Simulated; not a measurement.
HfC in space group P6_3/mmc (No. 194; Hf on 2d, C on 2c) at seven volumes, PBE (plane waves, PAW), shape and atoms relaxed at each. One row is withheld.

| V (Å³/atom) | P (GPa) |
|---|---|
| 13.567 | 20.67 |
| 14.014 | 12.74 |
| 14.461 | 5.89 |
| 14.908 | 0.00 |
| 15.356 | -5.09 |
| 15.803 | -9.48 |
| 16.250 | ? |

Fit the shown pressures and predict the withheld one.

Third-order Birch–Murnaghan: P = (3/2)B₀(x^(7/2) − x^(5/2))[1 + (3/4)(B′ − 4)(x − 1)] with x = (V₀/V)^(2/3). Least squares on the six rows gives V₀ = 14.908 Å³/atom, B₀ = 182.3 GPa, B′ = 3.92. At V = 16.250, x = 0.9442 and P = -13.27 GPa. The run itself gave -13.25 GPa.

The start of the workflow was typed in or built on a structure type; the Crystallography Open Database copy checked does not list it. It is not the phase usual at ambient conditions (space group No. 225). The cells were run in the lower symmetry P6_3mc (No. 186), and the atoms came out almost, not exactly, on the flat layers of No. 194; the stability of this structure against distortions is not shown here. No spin polarisation was allowed. Spin–orbit coupling is left out wherever it is not named.

Potentials: the earlier of the program's two PAW sets.
